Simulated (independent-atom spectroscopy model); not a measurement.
**Photoelectron survey of LaTl**

Material: LaTl, density 9.349 g/cm³ (from a cell in the Crystallography Open Database). Simulated survey. Each area is atoms × Dirac-Hartree-Slater cross section × dipole angular factor (unpolarised light) × TPP-2M mean free path, with flat transmission and tabulated elemental binding energies, so there are no chemical shifts. The TPP-2M gap parameter is set to 0, which shortens the paths if the solid is an insulator. Listed are full shells bound by more than 14 eV, with kinetic energy above 150 eV and area above 1 % of the strongest (a doublet is listed only if both partners pass the cuts on binding and kinetic energy, and then whole if its stronger partner passes 1 %); Auger lines and the 2s levels of N, O and F are left out, and shallow levels are bands in real solids.

Conditions: photon energy 1486.7 eV, 45° between source and analyser.

| binding energy (eV) | assignment | relative intensity |
| --- | --- | --- |
| 16.8 | La 5p3/2 | 2.8 |
| 19.3 | La 5p1/2 | 1.4 |
| 34.3 | La 5s | 1.3 |
| 73.5 | Tl 5p3/2 | 7.6 |
| 94.6 | Tl 5p1/2 | 3.0 |
| 102.5 | La 4d5/2 | 23.5 |
| 105.3 | La 4d3/2 | 16.2 |
| 117.8 | Tl 4f7/2 | 73.4 |
| 122.2 | Tl 4f5/2 | 57.6 |
| 136.0 | Tl 5s | 2.9 |
| 196.0 | La 4p3/2 | 15.9 |
| 205.8 | La 4p1/2 | 7.7 |
| 274.7 | La 4s | 6.0 |
| 385.0 | Tl 4d5/2 | 66.8 |
| 405.7 | Tl 4d3/2 | 45.8 |
| 609.5 | Tl 4p3/2 | 27.5 |
| 720.5 | Tl 4p1/2 | 8.5 |
| 836.0 | La 3d5/2 | 100.0 |
| 846.2 | Tl 4s | 6.5 |
| 853.0 | La 3d3/2 | 68.2 |
| 1128.0 | La 3p3/2 | 29.2 |
| 1209.0 | La 3p1/2 | 11.4 |

Q: How do the shares of the listed intensity compare with the atomic fractions?

A: Tl: 51.4 % of the intensity, 50.0 % of the atoms; La: 48.6 % of the intensity, 50.0 % of the atoms. Subshell cross sections and mean free paths differ from peak to peak.
